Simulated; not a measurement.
Crystals of one structure type (dhcp (α-La type)), relaxed and computed with PBE in a plane-wave PAW code.

| crystal | a (Å) | V (Å³/atom) | B₀ by P(V) fit (GPa) | spin order, net moment (μB/atom) |
|---|---|---|---|---|
| Sc | 3.291 | 24.62 | 52.2 | not spin-polarised |
| Co | (withheld) | (withheld) | (withheld) | (withheld) |
| Ru | 2.709 | 13.82 | 308 | not spin-polarised |
| La | 3.764 | 37.12 | 24.9 | not spin-polarised |

Question: What belongs in the gaps?

Answer: 
- Co, a (Å): 2.495
- Co, V (Å³/atom): 10.89
- Co, B₀ by P(V) fit (GPa): 212
- Co, spin order, net moment (μB/atom): ferromagnetic; net 1.64

Spin orders computed, not proven ground states: Co, dhcp (α-La type) ferromagnetic. Built on a structure type that need not be the filed one of that space group: Sc, dhcp (α-La type); Ru, dhcp (α-La type). Not the usual ambient phase: Sc, dhcp (α-La type); Co, dhcp (α-La type); Ru, dhcp (α-La type). All cells were relaxed under the symmetry of their starts (and spin orders); stability against distortions was not tested throughout. Named crystals with no word on spin ran without spin polarisation. Scalar-relativistic: spin–orbit coupling is off unless named, which matters more the heavier the elements.

Potentials: the earlier of the program's two PAW sets.
